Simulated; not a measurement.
How far is this Zn₃SnO from the hull?

These are results of an electronic-structure code, DFT PBE, scalar-relativistic, plane waves, PAW, not measurements. All cells share a 420 eV cutoff and Γ-centred k meshes spaced at most about 0.3 Å⁻¹ (about 0.25 or finer for metals, 2π included). No spin polarisation.

The zero of energy is the elements' standard structures at the same level (O₂ as a molecule); no fitted shifts are applied. The references include grey tin.

All energies are static (0 K, no zero-point motion).

The competitors are the elements and 12 reference phases of this chemical system (from databases or known types, among them Sn2O, Sn3O, Sn3O4, SnO, SnO2, Zn2Sn, Zn3Sn, Zn5O12), relaxed at the same level; other known phases may be missing.

The candidate was reached from: random cell.

```cif
data_structure
_symmetry_space_group_name_H-M 'P 1'
_symmetry_Int_Tables_number 1
_cell_length_a 3.9926
_cell_length_b 3.9926
_cell_length_c 8.1912
_cell_angle_alpha 90.000
_cell_angle_beta 90.000
_cell_angle_gamma 92.913
_cell_volume 130.41
loop_
_atom_site_label
_atom_site_type_symbol
_atom_site_fract_x
_atom_site_fract_y
_atom_site_fract_z
_atom_site_occupancy
Zn1 Zn 0.00000 0.00000 0.78529 1
Zn2 Zn 0.00000 0.00000 0.21471 1
Zn3 Zn 0.00000 0.00000 0.50000 1
Sn1 Sn 0.50000 0.50000 0.50000 1
O1 O 0.00000 0.00000 0.00000 1
```

The lowest competing mixture at this composition:

```json
{"phase": "Zn", "space group": "-", "source": "element", "share of atoms": "0.4000", "ΔE_f (eV/atom)": "-0.0039"}
{"phase": "Sn", "space group": "-", "source": "element", "share of atoms": "0.2000", "ΔE_f (eV/atom)": "0.000"}
{"phase": "ZnO", "space group": "P6_3mc (No. 186)", "source": "Materials Project", "share of atoms": "0.4000", "ΔE_f (eV/atom)": "-1.424"}
```

The lowest database cell of Zn (-0.0039) lies slightly below the reference, hence the non-zero entry.

Question: What are the hull's energy here, the candidate's formation energy and its margin?

Answer: The hull lies at -0.571 eV/atom, the weighted sum of the last column. The candidate has -0.044 eV/atom, which is 0.53 eV/atom above it. The candidate matches no cell in the subsets of the Crystallography Open Database and the Materials Project at hand. A phase this far over the hull is unlikely to be made.
